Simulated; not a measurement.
What DFT gives for ThRh3

```
Rh Th
1.0
     4.23094    0.00000    0.00000
     0.00000    4.23094    0.00000
     0.00000    0.00000    4.23094
Rh Th
3 1
Direct
  0.00000 0.50000 0.50000
  0.50000 0.00000 0.50000
  0.50000 0.50000 0.00000
  0.00000 0.00000 0.00000
```

Method: r2SCAN, no spin polarisation; PAW, plane waves to 500 eV, 8×8×8 Γ-centred mesh, gaussian occupations (width 0.0574 eV), atoms fixed.

- Stress: The pressure is -13.5 GPa (compression positive), so with the atoms held at these fractions the cell would first shrink.
- Contacts: Rh–Rh at 2.99 Å: least valence density 0.23 e/Å³ and ELF 0.29 there. Rh–Th at 2.99 Å: least valence density 0.27 e/Å³ and ELF 0.19 there. These are pseudo-fields; inside the PAW spheres they differ from the all-electron ones.
- Charges: Bader charges in e: Th +1.75, Rh -0.58. In the mean Th gives up most and Rh takes most.
- At the Fermi level: It is a metal, with about 4.1 states/eV a cell as the mean within 0.25 eV of the Fermi level, mostly Rh d (72 %).
- Formation energy: -0.65 eV an atom against the elements' usual phases (free molecules for gases, crystals otherwise, with no correction for O₂ or N₂), so it is bound against them; other compounds may still compete. Relaxing would lower it.

Origin: a database entry at a rescaled volume. Caveats: atoms or cell far from equilibrium.

The run behind this (4 atoms in its input) took 36 s on one thread (processor not recorded). The program was a development build.
